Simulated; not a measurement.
ZrO2:
```
CELL_PARAMETERS angstrom
      5.55246     0.00000     0.00000
      0.00000     9.98534     0.00000
      0.00000     0.00000     5.77861
ATOMIC_POSITIONS crystal
  Zr 0.14811 0.12977 0.90688
  Zr 0.64811 0.37023 0.09312
  Zr 0.35189 0.87023 0.40688
  Zr 0.85189 0.62977 0.59312
  Zr 0.85189 0.87023 0.09312
  Zr 0.35189 0.62977 0.90688
  Zr 0.64811 0.12977 0.59312
  Zr 0.14811 0.37023 0.40688
  O  0.83000 0.01470 0.84471
  O  0.33000 0.48530 0.15529
  O  0.67000 0.98530 0.34471
  O  0.17000 0.51470 0.65529
  O  0.17000 0.98530 0.15529
  O  0.67000 0.51470 0.84471
  O  0.33000 0.01470 0.65529
  O  0.83000 0.48530 0.34471
  O  0.47592 0.23194 0.87608
  O  0.97592 0.26806 0.12392
  O  0.02408 0.76806 0.37608
  O  0.52408 0.73194 0.62392
  O  0.52408 0.76806 0.12392
  O  0.02408 0.73194 0.87608
  O  0.97592 0.23194 0.62392
  O  0.47592 0.26806 0.37608
```

Relaxed with r²SCAN.

Q: Give the optical modes at the zone centre with their infrared activity from DFPT, the unnamed program at the r²SCAN level (PAW).

A: Transverse frequencies, without the LO–TO term; a row sums one degenerate level.

| ω (cm⁻¹) | degeneracy | IR ((D/Å)²/amu) | activity |
|---|---|---|---|
| 99 | 1 | 0.00 | IR-inactive |
| 122 | 1 | 0.00 | IR-inactive |
| 128 | 1 | 0.00 | IR-inactive |
| 129 | 1 | 0.00 | IR-inactive |
| 132 | 1 | 0.00 | IR-inactive |
| 134 | 1 | 2.37 | IR |
| 135 | 1 | 0.06 | IR |
| 154 | 1 | 0.00 | IR-inactive |
| 162 | 1 | 0.04 | IR |
| 166 | 1 | 0.74 | IR |
| 167 | 1 | 0.00 | IR-inactive |
| 171 | 1 | 0.00 | IR-inactive |
| 180 | 1 | 0.00 | IR-inactive |
| 190 | 1 | 0.00 | IR-inactive |
| 200 | 1 | 0.00 | IR-inactive |
| 217 | 1 | 0.00 | IR-inactive |
| 218 | 1 | 0.00 | IR-inactive |
| 219 | 1 | 5.79 | IR |
| 226 | 1 | 0.00 | IR-inactive |
| 233 | 1 | 16.92 | IR |
| 235 | 1 | 0.00 | IR-inactive |
| 241 | 1 | 69.20 | IR |
| 247 | 1 | 0.00 | IR-inactive |
| 258 | 1 | 119.21 | IR |
| 263 | 1 | 0.00 | IR-inactive |
| 263 | 1 | 0.00 | IR-inactive |
| 280 | 1 | 101.37 | IR |
| 282 | 1 | 2.24 | IR |
| 292 | 1 | 0.00 | IR-inactive |
| 295 | 1 | 0.00 | IR-inactive |
| 298 | 1 | 0.00 | IR-inactive |
| 328 | 1 | 0.00 | IR-inactive |
| 330 | 1 | 19.59 | IR |
| 330 | 1 | 28.50 | IR |
| 332 | 1 | 0.00 | IR-inactive |
| 336 | 1 | 0.00 | IR-inactive |
| 343 | 1 | 0.00 | IR-inactive |
| 375 | 1 | 0.00 | IR-inactive |
| 376 | 1 | 16.78 | IR |
| 388 | 1 | 63.86 | IR |
| 391 | 1 | 69.10 | IR |
| 392 | 1 | 0.00 | IR-inactive |
| 427 | 1 | 28.82 | IR |
| 427 | 1 | 0.00 | IR-inactive |
| 435 | 1 | 0.00 | IR-inactive |
| 439 | 1 | 0.00 | IR-inactive |
| 445 | 1 | 88.10 | IR |
| 451 | 1 | 106.26 | IR |
| 454 | 1 | 0.00 | IR-inactive |
| 468 | 1 | 0.00 | IR-inactive |
| 470 | 1 | 0.00 | IR-inactive |
| 475 | 1 | 32.22 | IR |
| 475 | 1 | 0.00 | IR-inactive |
| 487 | 1 | 0.00 | IR-inactive |
| 505 | 1 | 0.00 | IR-inactive |
| 525 | 1 | 24.83 | IR |
| 530 | 1 | 0.00 | IR-inactive |
| 539 | 1 | 0.00 | IR-inactive |
| 564 | 1 | 0.00 | IR-inactive |
| 579 | 1 | 17.02 | IR |
| 591 | 1 | 0.00 | IR-inactive |
| 602 | 1 | 0.00 | IR-inactive |
| 632 | 1 | 0.18 | IR |
| 636 | 1 | 0.00 | IR-inactive |
| 731 | 1 | 0.00 | IR-inactive |
| 751 | 1 | 0.00 | IR-inactive |
| 761 | 1 | 0.00 | IR-inactive |
| 779 | 1 | 1.79 | IR |
| 791 | 1 | 2.24 | IR |

Q: How high does the top mode go among those that the LO–TO term moves?

A: 799 cm⁻¹ for q along x, 795 cm⁻¹ for q along y, 763 cm⁻¹ for q along z.

Space group Pbca. The cell is a constructed one: a structure type filled with these elements; the Crystallography Open Database copy checked does not list it. It is not the phase usual at ambient conditions (space group No. 14). The r²SCAN relaxation kept the symmetry of its start; of distortions, only those at the zone centre were tested. The run is not spin-polarised.

Potentials: the later of the program's two PAW sets.
